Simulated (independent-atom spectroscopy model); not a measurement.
**X-ray reflectivity of Si / Ag / V / MgO**

Model calculation of the specular X-ray reflectivity by Parratt recursion with Névot-Croce roughness and Henke factors; no beam divergence or background; θ is the grazing angle of incidence, not 2θ. Photon energy 8047.8 eV; layers from the top.

```
layer  density (g/cm³)  thickness (nm)  roughness of its top (nm)
   Si             2.05            39.3                       0.85
   Ag             9.66             5.4                       0.68
    V             5.59              13                       0.35
  MgO             3.58       substrate                       0.99
```

```tsv
θ (°)	log₁₀ R
0.07	-0.01
0.09	-0.01
0.11	-0.01
0.13	-0.02
0.15	-0.02
0.17	-0.03
0.19	-0.04
0.21	-0.09
0.23	-0.67
0.25	-0.15
0.27	-0.18
0.29	-0.32
0.31	-0.23
0.33	-0.23
0.35	-0.37
0.37	-0.57
0.39	-0.59
0.41	-0.62
0.43	-0.75
0.45	-0.92
0.47	-0.93
0.49	-0.87
0.51	-0.93
0.53	-1.13
0.55	-1.36
0.57	-1.40
0.59	-1.40
0.61	-1.51
0.63	-1.72
0.65	-1.91
0.67	-1.88
0.69	-1.81
0.71	-1.90
0.73	-2.16
0.75	-2.47
0.77	-2.52
0.79	-2.54
0.81	-2.74
0.83	-3.15
0.85	-3.77
```

The reflectivity stays below one half from 0.35° on. Away from its ends the grid shows 4 minima deeper than 0.02 in log₁₀ R, and log₁₀ R is -3.8 at 0.85°. Above the critical angle this step would barely resolve the fastest fringes.
